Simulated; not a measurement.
## ThFeSi in the BaPtSb-type structure

The computed numbers are results of PBEsol, scalar-relativistic (collinear spin) in a plane-wave PAW code at 420 eV, 10×10×8 k-mesh, Gaussian smearing of 0.05 eV. The datasets are the program's generated set soft_2.

Space group P-6m2 (No. 187). a = 4.057 Å, b = 4.057 Å, c = 4.000 Å, α = 90.00°, β = 90.00°, γ = 120.00°
```csv
atom,site,symmetry,x,y,z
Th,1a,-6m2,0.0000,0.0000,0.0000
Fe,1f,-6m2,0.6667,0.3333,0.5000
Si,1d,-6m2,0.3333,0.6667,0.5000
```

The structure was built from a prototype; whether the compound forms in it isn't claimed.

Magnetic state: ferromagnetic, site spin moments Fe 1.42 μB.

The cell above was scaled in volume, and shape and atoms were relaxed at each volume within its symmetry. Energies are counted from the cell above.

```csv
V (Å³/atom),ΔE (meV/atom),P (GPa),largest moment (μB)
18.24,11.6,5.1,1.26
18.62,2.9,2.4,1.33
19.00,0.0,0.0,1.42
19.38,2.6,-2.3,1.49
19.76,10.5,-4.4,1.55
```

Problem. Can a bulk modulus be trusted from these points?

Solution. No. The energies are smooth (scatter 0.00 meV/atom), but the fit's B0′ of 1.4 is out of the usual range: the curve is too flat or too lopsided over this range, or mesh noise enters, and a third-order form can't fix it.

The moment grows with the volume: wider spacing narrows the bands, and exchange then polarises them more fully.

Spin–orbit coupling, which matters for such heavy elements, is left out. The run wasn't fully tested for a lower electronic state. Site moments are of spin, integrated over atomic spheres. No antiparallel order was tried. The run is a metal.

Timing: 5 of the runs behind this (inputs of 3 atoms) took 22 to 43 s of wall time each (median 32 s), on 4 threads (processor not recorded). The program was a development build.
